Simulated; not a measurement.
**Formation energy of RaTe in the rocksalt structure**

The computed numbers are results of r²SCAN, scalar-relativistic (no spin polarisation) in a plane-wave PAW code at 600 eV, 6×6×6 k-mesh, Gaussian smearing of 0.05 eV; PAW files: the program's generated set soft_2.

This is a trial structure made by placing the elements on a prototype's sites, so it needn't be the stable form.

Symmetry: Fm-3m, No. 225, cubic system. The conventional cell has a = 7.266 Å, b = 7.266 Å, c = 7.266 Å, α = 90.00°, β = 90.00°, γ = 90.00°. Around Ra (site symmetry m-3m) lie 6 Te at 3.63 Å. Te (site symmetry m-3m) has 6 Ra at 3.63 Å as nearest neighbours. (Neighbours are counted to 15 % beyond the shortest distance.)

The elements were computed in their standard states with the same datasets, cutoff and functional (metals past bismuth relaxed, though not below 94.5 % of their measured volumes, the rest of the way estimated from pressure and bulk modulus). Absolute energies hang on the potentials; compare differences alone.

Energy of the relaxed cell (2 atoms, smearing extrapolated to zero): -22366.263 eV. Elements, in eV/atom: Ra -15367.428, Te -6994.823.

Q: What is the formation energy?

A: [-22366.263 − (1 × -15367.428 + 1 × -6994.823)] / 2 = -2.01 eV/atom, or -194 kJ per mole of atoms.

The value is for 0 K, without zero-point energy. A negative value shows stability against the elements alone, not against other compounds or structures.

Bader charges against formal ones: Ra +1.46 (+2), Te −1.46 (−2). The cations give up 73 % of the formal charge; Bader charges stay under formal ones because the anions' density reaches into the cations' basins.

Formal charges Ra²⁺, Te²⁻ balance and leave closed shells on every ion, so a band insulator is expected, and the gap is 2.25 eV.

Semilocal functionals underestimate band gaps, commonly by a third or more. No spin–orbit coupling, a notable omission for heavy elements.

Cost: 6 of the runs behind this (r2SCAN single point; inputs of 2 atoms) took 16 to 52 s of wall time each (median 17 s), on 2 threads (processor not recorded). The program was a development build.
